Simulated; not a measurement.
Mg₃Sb₂ (A-La2O3 type, space group P-3m1)

```
CELL_PARAMETERS angstrom
      4.55082     0.00000     0.00000
     -2.27541     3.94112     0.00000
      0.00000     0.00000     7.18056
ATOMIC_POSITIONS crystal
  Sb 0.33333 0.66667 0.22416
  Sb 0.66667 0.33333 0.77584
  Mg 0.00000 0.00000 0.00000
  Mg 0.33333 0.66667 0.63261
  Mg 0.66667 0.33333 0.36739
```

In this cell atom 1 (Sb, nearest neighbour Mg at 2.822 Å; its periodic images, 4.6 Å or more away, move with it) is moved by s along Cartesian [111], unit vector (0.577, 0.577, 0.577); all other atoms and the cell stay fixed.

These are PBEsol (plane waves to 420 eV, PAW, scalar-relativistic) values and carry that method's errors. k mesh 10×10×6 (Γ-centred), Fermi-Dirac smearing 0.05 eV. F∥ is the force on the atom along that direction. Mg3Sb2 was relaxed with its symmetry unable to fall. Spin-orbit coupling is left out, though Sb is heavy.

```json
[
 {"s (Å)": "-0.280", "F∥ (eV/Å)": "1.136"},
 {"s (Å)": "-0.224", "F∥ (eV/Å)": "0.919"},
 {"s (Å)": "-0.168", "F∥ (eV/Å)": "0.698"},
 {"s (Å)": "-0.112", "F∥ (eV/Å)": "0.472"},
 {"s (Å)": "-0.056", "F∥ (eV/Å)": "0.239"},
 {"s (Å)": "0.000", "F∥ (eV/Å)": "0.000"},
 {"s (Å)": "0.056", "F∥ (eV/Å)": "-0.248"},
 {"s (Å)": "0.112", "F∥ (eV/Å)": "-0.503"},
 {"s (Å)": "0.168", "F∥ (eV/Å)": "-0.767"},
 {"s (Å)": "0.224", "F∥ (eV/Å)": "-1.039"},
 {"s (Å)": "0.280", "F∥ (eV/Å)": "-1.318"}
]
```

**Question.** What is the force constant k = d²E/ds² of this move at s = 0?

**Answer.** 4.35 eV/Å². The forces along the line at the two nearest points give (0.239 − (-0.248)) / (2·0.056) = 4.35 eV/Å²; the next pair corrects for the finite step.

(A displaced cell: forces are minus the slopes of the energy, force constants its curvatures, and phonons follow from these.)
